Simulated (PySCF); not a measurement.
**C5H8Si (SMILES C#C[C@@H]1C[C@@H]1[SiH3]): values from several kinds of calculation**

**Molecular properties.** Highest occupied level: -7.12 eV (B3LYP/def2-TZVP, PySCF) [1]. Highest occupied level: -9.91 eV (HF/def2-TZVP, PySCF) [1]. Highest occupied level: -6.20 eV (PBE/def2-TZVP, PySCF) [1]. Orbital gap: 7.39 eV (B3LYP/def2-TZVP, PySCF) [1]. Orbital gap: 13.39 eV (HF/def2-TZVP, PySCF) [1]. Orbital gap: 5.79 eV (PBE/def2-TZVP, PySCF) [1].

[1] gas phase, geometry ωB97X-D3(BJ)/def2-SVP.

Each value carries the errors of the level beside it; levels differ from row to row.
